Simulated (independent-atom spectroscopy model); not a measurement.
# ZrOs₂: electron backscattering and penetration

Material: ZrOs₂, density 15.756 g/cm³ (from a cell in the Crystallography Open Database). Simulated by single-scattering Monte Carlo in a thick homogeneous target (6000 tracks per energy, so values carry statistical noise): Dirac partial-wave elastic cross sections of free atoms and continuous slowing down by the Joy-Luo formula, without straggling or secondary electrons. Tracks are followed down to 3 % of the beam energy or 100 eV, whichever is larger.

Beam tilt 0° from the normal.

| beam (keV) | backscatter coefficient | mean exit energy / beam energy | depth holding 99 % of tracks (nm) | median deposition depth (nm) | radius holding 90 % of exits (nm) |
| --- | --- | --- | --- | --- | --- |
| 2 | 0.42 | 0.72 | 25 | 6.8 | 10 |
| 3 | 0.42 | 0.74 | 41 | 11 | 18 |
| 30 | 0.47 | 0.77 | 1200 | 350 | 620 |

Run: 1.1 s of CPU time on 1 thread of Intel(R) Xeon(R) Processor @ 2.60GHz (shared host), peak memory 0.87 GiB.
